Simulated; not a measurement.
Monolayer Re (flat triangular-type, P6/mmm in the vacuum cell, 1 atoms) under equal strain ε along x and y, atoms relaxed, PBE in a plane-wave PAW code. Strained cells keep size and symmetry, so buckling is not allowed; words on stability below refer to the unstrained layer.

```json
[
 {"ε (%)": "-4", "tension xx (N/m)": "-15.80"},
 {"ε (%)": "-2", "tension xx (N/m)": "-6.90"},
 {"ε (%)": "0", "tension xx (N/m)": "0.00"},
 {"ε (%)": "2", "tension xx (N/m)": "5.33"},
 {"ε (%)": "4", "tension xx (N/m)": "?"}
]
```

Q: Fit the shown tensions and predict the withheld one.

A: A parabola gives σ = 0.06 + 306.8ε + (-2231)ε² N/m, whose slope estimates C11 + C12. At ε = 0.04 that is 8.76 N/m. The run itself gave 9.48 N/m.

The layer was typed in or built on a layer type; whether it exists free-standing was not checked. It is flat by the symmetry kept. Symmetry was held in the PBE relaxation; whether a distortion lowers the energy is not shown. The workflow began spin-polarised and lost its moments. The cell computed holds a single atom, so no antiferromagnetic order was within reach. Scalar-relativistic: spin–orbit coupling is off unless named, which matters more the heavier the elements.

Potentials: the later of the program's two PAW sets.
